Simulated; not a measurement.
Here is the system:

MnO:
```
CELL_PARAMETERS angstrom
      3.15688     0.00000     0.00000
      0.00000     4.39763     0.00000
      0.00000     0.00000     6.19983
ATOMIC_POSITIONS crystal
  Mn 0.00000 0.50000 0.63496
  Mn 0.50000 0.00000 0.36504
  Mn 0.00000 0.50000 0.13496
  Mn 0.50000 0.00000 0.86504
  O  0.50000 0.50000 0.88125
  O  0.00000 0.00000 0.11875
  O  0.00000 0.00000 0.61875
  O  0.50000 0.50000 0.38125
```
The run is spin-polarised.

This is the r²SCAN-relaxed structure.

All from r²SCAN in a plane-wave PAW code, unless another level is named. Estimate the Bader charges.

Mn +1.46, O -1.46 e.

Space group Pmmn. The workflow started from a Materials Project entry (that database holds measured and hypothetical structures alike); the Crystallography Open Database copy checked does not list it. It is a slightly distorted, orthorhombic form of the rock-salt structure usual at ambient conditions (space group No. 225). The cell was relaxed with r²SCAN under the symmetry of its start, as lowered by the spin order; whether a distortion lowers the energy is not shown. Magnetic state: antiferromagnetic, chosen from 5 collinear starts compared on coarse meshes (ties went to the first, and starts can fall back to one state), not a proven ground state. Other orbital occupations within this spin state were not tried. No Hubbard U is applied.

Potentials: the later of the program's two PAW sets.
